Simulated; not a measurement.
# SnTeSe and its competing phases

Method: DFT PBE, scalar-relativistic, plane waves, PAW. All cells share a 420 eV cutoff and Γ-centred k meshes spaced at most about 0.3 Å⁻¹ (about 0.25 or finer for metals, 2π included). No spin polarisation.

The zero of energy is the elements' standard structures at the same level; no fitted shifts are applied. The references include grey tin.

All energies are static (0 K, no zero-point motion). No dispersion correction is applied, so the spacing and binding between layers, chains or molecules are poorly described (SnTeSe P4/nmm, SnSe Pnma). These runs have no spin–orbit coupling, which can matter for Te. The reference forms of Se and Te are held partly by dispersion forces, which this level lacks.

The competitors are the elements and 9 reference phases of this chemical system (from databases or known types, among them Sn3Te, Sn3Te2Se, SnSe, SnSe2, SnTe, SnTe3, Te3Se, TeSe), relaxed at the same level; other known phases may be missing.

The candidate was reached from: HfGeSe type (P4/nmm).

```cif
data_structure
_symmetry_space_group_name_H-M 'P4/nmm:1'
_symmetry_Int_Tables_number 129
_cell_length_a 4.2773
_cell_length_b 4.2773
_cell_length_c 10.0942
_cell_angle_alpha 90.000
_cell_angle_beta 90.000
_cell_angle_gamma 90.000
_cell_volume 184.68
loop_
_atom_site_label
_atom_site_type_symbol
_atom_site_symmetry_multiplicity
_atom_site_Wyckoff_symbol
_atom_site_fract_x
_atom_site_fract_y
_atom_site_fract_z
_atom_site_occupancy
Sn1 Sn 2 c 0.00000 0.50000 0.35760 1
Te1 Te 2 a 0.00000 0.00000 0.00000 1
Se1 Se 2 c 0.00000 0.50000 0.63018 1
```

The lowest competing mixture at this composition:

| phase | space group | source | share of atoms | ΔE_f (eV/atom) |
| --- | --- | --- | --- | --- |
| Te | - | element | 0.3333 | 0.000 |
| SnSe | Pnma (No. 62) | COD | 0.6667 | -0.439 |

Question: What are the hull's energy here, the candidate's formation energy and its margin?

Answer: The hull lies at -0.293 eV/atom, the weighted sum of the last column. The candidate has -0.237 eV/atom, which is 56 meV/atom above it (55 meV/atom from unrounded values). The candidate matches no cell in the subsets of the Crystallography Open Database and the Materials Project at hand. It is metastable at best. Whether it is a true minimum wasn't tested by phonons. It holds Te–Te nets (shortest 3.02 Å).
